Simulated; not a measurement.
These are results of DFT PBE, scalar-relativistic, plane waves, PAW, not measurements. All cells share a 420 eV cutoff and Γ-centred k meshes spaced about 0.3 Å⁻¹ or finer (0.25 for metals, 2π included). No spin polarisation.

A search for SnBi5O2 relaxed 21 candidates briefly (structure types from databases with the species swapped and random cells on Wyckoff sites, of up to 8 atoms) and refined the best few, then tested the leader with random kicks and phonons.

The zero of energy is the elements' standard structures at the same level (O₂ as a molecule); no fitted shifts are applied. The references include grey tin.

**Question.** What did the search find?

**Answer.** Space group C2 (No. 5), monoclinic, a = 10.697 Å, b = 6.857 Å, c = 6.735 Å, β = 114.0°. Around Sn lie 8 Bi at 3.17–3.38 Å, 2 O at 3.65 Å and 2 O at 4.00 Å; Bi on a site of symmetry 2 is surrounded by 2 O at 2.41 Å, 2 Bi at 3.36 Å, 2 Sn at 3.38 Å and 4 Bi at 3.70–3.85 Å; Bi on a site of symmetry 1 has 2 O at 2.39–2.47 Å, 2 Sn at 3.17–3.28 Å and 7 Bi at 3.39–3.89 Å; Bi on a second site of symmetry 1 is surrounded by 1 O at 2.41 Å, 3 Bi at 3.25–3.39 Å, 1 Sn at 3.29 Å, 4 Bi at 3.63–3.94 Å and 1 O at 3.93 Å; O has 4 Bi at 2.39–2.47 Å, 1 Sn at 3.65 Å, 1 Bi at 3.93 Å and 1 Sn at 4.00 Å. It came from a random cell (R-3m), after a further fall when its atoms were moved at random. Its energy over the elements is −0.23 eV/atom, and it has no gap on the mesh. Its phonons show no imaginary mode at Γ, the only point computed. With its atoms moved at random it came back. A second, independent search ended 242 meV/atom lower, in P-1 (No. 2).

```cif
data_structure
_symmetry_space_group_name_H-M 'P 1'
_symmetry_Int_Tables_number 1
_cell_length_a 6.3530
_cell_length_b 6.3530
_cell_length_c 6.7354
_cell_angle_alpha 110.041
_cell_angle_beta 110.041
_cell_angle_gamma 65.326
_cell_volume 225.63
loop_
_atom_site_label
_atom_site_type_symbol
_atom_site_fract_x
_atom_site_fract_y
_atom_site_fract_z
_atom_site_occupancy
Sn1 Sn 0.93519 0.06481 0.50000 1
Bi1 Bi 0.97293 0.02707 0.00000 1
Bi2 Bi 0.47934 0.96341 0.48087 1
Bi3 Bi 0.03659 0.52066 0.51913 1
Bi4 Bi 0.59580 0.50847 0.80495 1
Bi5 Bi 0.49153 0.40420 0.19505 1
O1 O 0.75810 0.76574 0.75831 1
O2 O 0.23426 0.24190 0.24169 1
```

It is the lowest that this search found, not a proven ground state; larger cells weren't tried, and a mixture of other phases may lie lower. Spin–orbit coupling, which can matter for Bi, is left out. An odd number of electrons in the primitive cell allows no gap without spin; a larger cell or a magnetic state could open one. The runs of the search kept here took about 190 CPU minutes on Intel(R) Xeon(R) 6975P-C (Granite Rapids), a shared host. Some structure types and database cells were kept out of the candidates from the start, so a known form may be missing.
